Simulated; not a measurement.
AlN (rock salt, Fm-3m) under volume change, the unnamed program at the HSE06 level (PAW), scaled uniformly.

```tsv
V (Å³/atom)	E − E(relaxed) (meV/atom)	P (GPa)
7.447	?	?
7.693	28.4	19.54
7.938	6.7	9.04
8.184	0.0	-0.03
8.430	6.2	-7.86
8.675	?	?
8.921	50.5	-20.45
```

Task: Fill in the missing entries.

Result: 
- 8.675, E − E(relaxed) (meV/atom): 23.5
- 8.675, P (GPa): -14.61
- 7.447, E − E(relaxed) (meV/atom): 67.5
- 7.447, P (GPa): 31.71

Task: What does a third-order Birch–Murnaghan fit give for V₀, B₀ and B′?

Result: V₀ = 8.18 Å³/atom, B₀ = 280 GPa, B′ = 3.9.

This is a known high-pressure phase of the composition, relaxed here at zero pressure and then scaled in volume, all without thermal motion. Symmetry was held in the HSE06 relaxation; whether a distortion lowers the energy is not shown.

Potentials: the later of the program's two PAW sets.
